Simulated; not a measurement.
An input:

Input:
```yaml
crystal:
  lattice:
    - [2.0349509204, 1.1748794617, 12.0017458076]
    - [-2.0349509204, 1.1748794617, 12.0017458076]
    - [0.0, -2.3497589234, 12.0017458076]
  atoms:
    - { symbol: Ga, position: [0.2546592077, 0.2546592077, 0.2546592077] }
    - { symbol: Ga, position: [0.7453407923, 0.7453407923, 0.7453407923] }
    - { symbol: Ge, position: [0.3222634776, 0.3222634776, 0.3222634776] }
    - { symbol: Ge, position: [0.6777365224, 0.6777365224, 0.6777365224] }
    - { symbol: Te, position: [0.1135744393, 0.1135744393, 0.1135744393] }
    - { symbol: Te, position: [0.8864255607, 0.8864255607, 0.8864255607] }
kpoints:
  mp_grid: { grid: [8, 8, 8] }
  band_path:
    path:
      - [[0.0, 0.0, 0.0], [0.5, 0.5, 0.5], [0.8269447213, 0.1730552787, 0.5]]  # Γ-T-H_2
      - [[0.5, -0.1730552787, 0.1730552787], [0.5, 0.0, 0.0], [0.0, 0.0, 0.0], [0.3365276394, -0.3365276394, 0.0]]  # H_0-L-Γ-S_0
      - [[0.6634723606, 0.0, 0.3365276394], [0.5, 0.0, 0.5], [0.0, 0.0, 0.0]]  # S_2-F-Γ
      - [VBM, CBM]
    npoints: 16
hamiltonian:
  xc: r2scan
  pseudopotentials: { paw: { folder: ./paw }, kind: paw }
scf:
  n_extra_bands: 12
  convergence: { dr2_threshold: 0.0000000001 }
  occupations: { method: fixed }
checkpoint: { write: static.run }
output:
  forces: true
  stress: true
  eigenvalues: true
  cutoff_correction: 700 eV
  dos:
    e_range: [-15.0, 12.0]
    de: 0.05
    nscf_kmesh: { grid: [12, 12, 12] }
    projected: { site_lists: { cell: [Ga, Ge, Te] } }
```

Task: How many symmetry operations and irreducible k-points will the run report?

Result: 12 operations, 65 of 512 k-points.

Task: With a cutoff of 500 eV, how many plane waves at Γ?

Result: 4411.

It took very roughly 8 core-minutes on shared server cores.

Space group R-3m. The workflow started from a Materials Project entry (that database holds measured and hypothetical structures alike); the Crystallography Open Database copy checked does not list it. Whether it is the stable phase at ambient conditions was not checked. The cell was relaxed with r²SCAN under the symmetry of its start; its stability against distortions is not shown here. A crystal of weakly bound layers computed without a dispersion correction: the cell and the soft elastic constants depend strongly on that. Spin–orbit coupling is left out wherever it is not named.

Potentials: the earlier of the program's two PAW sets. The files were generated under PBE; for other functionals the program regenerates the frozen cores, and for LDA and PBEsol the local potential too.

The program is a plane-wave DFT code.
